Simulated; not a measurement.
Sr2ZrTiO6:
```xyz
10
Lattice="4.0310 0.0000 0.0000 0.0000 4.0310 0.0000 0.0000 0.0000 7.9949" Properties=species:S:1:pos:R:3 pbc="T T T"
Sr     0.0000     0.0000     6.1096
O      2.0155     2.0155     6.0899
Ti     2.0155     2.0155     0.0000
O      2.0155     0.0000     0.0000
O      0.0000     2.0155     0.0000
Sr     0.0000     0.0000     1.8854
O      2.0155     2.0155     1.9050
Zr     2.0155     2.0155     3.9975
O      2.0155     0.0000     3.9975
O      0.0000     2.0155     3.9975
```

Relaxed with PBEsol. Special points in fractions of this cell's reciprocal vectors: Γ (0.000, 0.000, 0.000); X (0.000, 0.500, 0.000); M (0.500, 0.500, 0.000); Z (0.000, 0.000, 0.500); R (0.000, 0.500, 0.500); A (0.500, 0.500, 0.500).

Question: List the band energies nearest the valence-band maximum at these points for PBEsol (plane waves, PAW).

Answer: In eV from the valence-band maximum; about four levels below and three above (degenerate sets whole), none deeper than 8.9 eV; points with the same levels are listed once.

```json
[
 {"k": "Γ", "below": "-0.56 -0.56 -0.38 -0.25 -0.25", "above": "1.84 2.40 2.40"},
 {"k": "X", "below": "-1.07 -0.62 -0.40 -0.09", "above": "2.60 3.50 3.82"},
 {"k": "M", "below": "-0.18 -0.03 -0.03 0.00", "above": "3.93 3.93 4.01"},
 {"k": "Z", "below": "-0.59 -0.59 -0.31 -0.31", "above": "1.85 3.06 3.06"},
 {"k": "R", "below": "-1.19 -0.81 -0.52 -0.42", "above": "3.12 3.50 3.73"},
 {"k": "A", "below": "-0.55 -0.55 -0.17 -0.01", "above": "3.92 3.92 4.01"}
]
```

Space group P4/mmm. The start of the workflow was typed in or built on a structure type; neither database checked (COD, Materials Project) lists it. Whether it is the stable phase at ambient conditions was not checked. The cell was relaxed with PBEsol under the symmetry of its start. At this level the phase is dynamically unstable (imaginary phonons). The workflow began spin-polarised and lost its moments. Spin–orbit coupling is left out wherever it is not named.

Potentials: the earlier of the program's two PAW sets. The files were generated under PBE; for other functionals the program regenerates the frozen cores, and for LDA and PBEsol the local potential too.
